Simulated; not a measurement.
A starting guess for ZnSnP2:

```xyz
8
Lattice="-2.7914 2.7914 5.5011 2.7914 -2.7914 5.5011 2.7914 2.7914 -5.5011" Properties=species:S:1:pos:R:3 pbc="T T T"
Zn     0.0000     2.7914     2.7505
Zn     0.0000     0.0000     0.0000
Sn     2.7914     0.0000     2.7505
Sn     0.0000     0.0000     5.5011
P      1.3957     1.4370    -1.3753
P      1.3957     1.3544     4.1258
P      4.1458     1.3957     1.3753
P     -1.3544     1.3957     6.8763
```

Task: What pressure and largest force component does r²SCAN in a plane-wave PAW code find here?

Result: 7.5 GPa and 2.20 eV/Å.

Task: Cell and atoms are relaxed under the start's symmetry. What changes?

Result: The volume grows by 5.4 % and the energy changes by -110 meV/atom; space group I-42d. Structure at the end of this first relaxation, on a coarse k-mesh:
```xyz
8
Lattice="-2.8254 2.8254 5.6610 2.8254 -2.8254 5.6610 2.8254 2.8254 -5.6610" Properties=species:S:1:pos:R:3 pbc="T T T"
Zn     0.0000     2.8254     2.8305
Zn     0.0000     0.0000     0.0000
Sn     2.8254     0.0000     2.8305
Sn     0.0000     0.0000     5.6610
P      1.4127     1.2894    -1.4152
P      1.4127     1.5360     4.2457
P      4.3615     1.4127     1.4152
P     -1.5360     1.4127     7.0762
```

Symmetry was held in the r²SCAN relaxation. Scalar-relativistic: spin–orbit coupling is off unless named, which matters more the heavier the elements.

Potentials: the later of the program's two PAW sets.
